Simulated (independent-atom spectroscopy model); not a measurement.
**Simulated characterisation of VP₃O₉**

Density 2.965 g/cm³ (from a DFT-relaxed cell); formula mass 288 g/mol; mass fractions V 17.7 %, P 32.3 %, O 50.0 %.

**Photon attenuation.** Mixture-rule values, computed from tabulated elemental coefficients (Elam et al. 2002): photoabsorption, coherent and incoherent scattering.

```
hν (keV)  μ/ρ (cm²/g)  half-value layer (mm)  photo (%)  coherent (%)  incoherent (%)
    2.77        658.2                0.00355       99.7           0.2             0.0
    3.99        247.8                0.00943       99.5           0.5             0.0
       5        132.8                 0.0176       99.2           0.8             0.1
      15        11.96                  0.195       96.3           2.6             1.1
   17.48        7.747                  0.302       95.0           3.2             1.8
      20        5.289                  0.442       93.5           3.9             2.7
    24.6        2.960                  0.790       90.0           5.1             4.9
     150       0.1441                   16.2        6.8           4.4            88.8
     356      0.09861                   23.7        0.7           1.2            98.1
     511      0.08463                   27.6        0.3           0.7            99.0
```

**X-ray fluorescence.** Calculated with the Sherman equation for a thick sample under monochromatic light: primary fluorescence only, ideal detector. Only a fixed set of main lines is modelled (Kα, Kβ; from Sc Lℓ, Lη, Lα, Lβ1-4,6,15, Lγ1-3; from Gd Mα and Mβ, which are rough), and Siegbahn partners within 80 eV are merged at their weighted mean. Lines under 1 keV or 0.3 % are left out.

Conditions: 15 keV photons, incidence 45°, take-off 45° from the surface.

```tsv
energy (keV)	assignment	relative intensity	depth (μm)
2.010	P Kα1,2	3.6	3.7
4.950	V Kα1,2	100.0	16
5.427	V Kβ1,3	16.7	20
```

The depth is the 1/e sampling depth of each line in this geometry.

**X-ray optical constants.** With n = 1 − δ + iβ, δ and β are computed by summing Henke factors over the formula unit; they are rough near edges. The attenuation length counts photoabsorption alone, and no critical angle is given where β exceeds 0.3 δ.

```
hν (eV)          δ          β  attenuation length (μm)  critical angle (°)
  91.84  3.764e-02  1.580e-02                   0.0680                   –
    194  9.855e-03  5.160e-03                   0.0986                   –
    250  6.896e-03  2.560e-03                    0.154                   –
  392.4  2.910e-03  6.552e-04                    0.384                4.37
    884  7.450e-04  1.846e-04                    0.605                2.21
  929.7  6.789e-04  1.549e-04                    0.685                2.11
 1253.6  3.793e-04  5.271e-05                     1.49                1.58
 6930.3  1.257e-05  4.408e-07                     32.3               0.287
 9251.7  7.066e-06  1.478e-07                     72.2               0.215
  21900  1.253e-06  5.057e-09                      891              0.0907
```

The total electron density is 0.868 per Å³.

**Photoelectron survey.** Simulated survey. Each area is atoms × Dirac-Hartree-Slater cross section × dipole angular factor (unpolarised light) × TPP-2M mean free path, with flat transmission and tabulated elemental binding energies, so there are no chemical shifts. The TPP-2M gap parameter is set to 0, which shortens the paths if the solid is an insulator. The tabulated P 2p energy lies about 5 eV above that of elemental phosphorus, near the values of phosphates. At this photon energy non-dipole terms are ignored and TPP-2M is extrapolated. Listed are full shells bound by more than 14 eV, with kinetic energy above 150 eV and area above 1 % of the strongest (a doublet is listed only if both partners pass the cuts on binding and kinetic energy, and then whole if its stronger partner passes 1 %); Auger lines and the 2s levels of N, O and F are left out, and shallow levels are bands in real solids.

Conditions: photon energy 9251.7 eV, 54.7° between source and analyser.

| binding energy (eV) | assignment | relative intensity |
| --- | --- | --- |
| 66.3 | V 3s | 2.0 |
| 189.3 | P 2s | 8.1 |
| 512.1 | V 2p3/2 | 4.1 |
| 519.8 | V 2p1/2 | 2.2 |
| 532.0 | O 1s | 26.8 |
| 626.7 | V 2s | 13.4 |
| 2145.5 | P 1s | 100.0 |
| 5465.0 | V 1s | 94.3 |
